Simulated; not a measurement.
The relaxed structure here is a generated cell of Si2W: the first start was made by placing the elements on the sites of a structure type, and the end was not matched to a known phase here, so it may be hypothetical. Known forms of Si2W include space group No. 139.

One stationary structure of Si$_{2}$W. Space group P2₁/m (No. 11). The numbers are results of PBE (plane waves to 420 eV, PAW, scalar-relativistic), not measurements.

```cif
data_Si4W2
_chemical_formula_sum 'W2 Si4'
_space_group_name_H-M_alt 'P 1'
_space_group_IT_number 1
_cell_length_a 4.63983
_cell_length_b 3.31845
_cell_length_c 6.18827
_cell_angle_alpha 90.000
_cell_angle_beta 97.580
_cell_angle_gamma 90.000
loop_
_space_group_symop_operation_xyz
  'x, y, z'
loop_
_atom_site_label
_atom_site_type_symbol
_atom_site_fract_x
_atom_site_fract_y
_atom_site_fract_z
_atom_site_occupancy
W1 W 0.75495 0.25000 0.55943 1
W2 W 0.24505 0.75000 0.44057 1
Si1 Si 0.66230 0.75000 0.83855 1
Si2 Si 0.33770 0.25000 0.16145 1
Si3 Si 0.75204 0.75000 0.22673 1
Si4 Si 0.24796 0.25000 0.77327 1
```

For Si2W, the volume per atom is 15.74 Å³. The density is 8.44 g/cm³, the band gap comes out as no gap (metallic) and the density of states at the Fermi level comes out as about 0.17 states/eV/atom (0.05 eV Fermi–Dirac broadening, 10×14×8 k-mesh). The shortest distances is Si–Si 2.38 Å; Si–W 2.47 Å; W–W 2.90 Å. The k-mesh comes out as 10×14×8.

Band energies at high-symmetry points (eV from the Fermi level; labels of this space group; no spin-orbit coupling), from −5 eV up to 2.0 eV:

```csv
point,energies
Γ,-4.95 -4.71 -4.11 -3.66 -2.49 -2.26 -1.97 -1.73 -0.73 -0.26 -0.20 0.99 1.54
Z,-4.66 -4.66 -3.90 -3.90 -3.33 -3.33 -2.39 -2.39 -1.69 -1.69 1.73 1.73 1.82 1.82
D,-4.81 -4.81 -3.76 -3.76 -3.22 -3.22 -2.47 -2.47 -1.29 -1.29 0.60 0.60 1.99 1.99
B,-4.87 -4.38 -2.91 -2.84 -2.46 -2.20 -1.00 -0.40 -0.06 0.86 1.01 1.58
A,-4.64 -4.27 -3.22 -3.16 -2.77 -2.31 -1.77 -0.59 -0.57 0.69 0.77 0.86 1.69 1.77
E,-3.92 -3.92 -2.59 -2.59 -1.10 -1.10 1.13 1.13
C2,-3.71 -3.71 -3.52 -3.52 -2.79 -2.79 -0.75 -0.75 0.92 0.92 1.94 1.94
Y2,-2.78 -2.57 -2.51 -2.22 -1.81 -1.37 -0.89 0.49 0.57 1.10 1.49
```

No spin polarisation in the result.

The run could not lose the symmetry of its start, so the end can be a saddle point.
